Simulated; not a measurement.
## How far is this BP from the hull?

Computed with DFT PBE, scalar-relativistic, plane waves, PAW. Settings: cutoff 420 eV, Γ-centred meshes spaced at most about 0.3 Å⁻¹ (2π included), Gaussian smearing. No spin polarisation.

The zero of energy is the elements' standard structures at the same level; no fitted shifts are applied. The references include black phosphorus.

Temperature and zero-point effects are left out. Weakly bound directions are ill-defined at this level, which has no dispersion term (P6_3/mmc), and this can change margins and order among such cells. The reference form of P is held partly by dispersion forces, which this level lacks.

The competitors are the elements and 2 reference phases of this chemical system (from databases or known types: B6P, BP), relaxed at the same level; other known phases may be missing.

The candidate was reached from: BN type (P6_3/mmc).

```cif
data_structure
_symmetry_space_group_name_H-M 'P6_3/mmc'
_symmetry_Int_Tables_number 194
_cell_length_a 3.2141
_cell_length_b 3.2141
_cell_length_c 9.8505
_cell_angle_alpha 90.000
_cell_angle_beta 90.000
_cell_angle_gamma 120.000
_cell_volume 88.13
loop_
_atom_site_label
_atom_site_type_symbol
_atom_site_symmetry_multiplicity
_atom_site_Wyckoff_symbol
_atom_site_fract_x
_atom_site_fract_y
_atom_site_fract_z
_atom_site_occupancy
B1 B 2 c 0.33333 0.66667 0.25000 1
P1 P 2 d 0.33333 0.66667 0.75000 1
```

Problem. Is it stable, and against what?

Solution. Not the lowest form: another structure of the same formula lies lower. Its formation energy is -0.050 eV/atom. The lowest competing phase at this composition is this:

```tsv
phase	space group	source	share of atoms	ΔE_f (eV/atom)
BP	F-43m (No. 216)	Materials Project	1.0000	-0.429
```

The candidate lies 0.38 eV/atom above this phase. The candidate matches no cell in the subsets of the Crystallography Open Database and the Materials Project at hand. The margin is far too high for a likely synthesis. It has the hexagonal BN type.
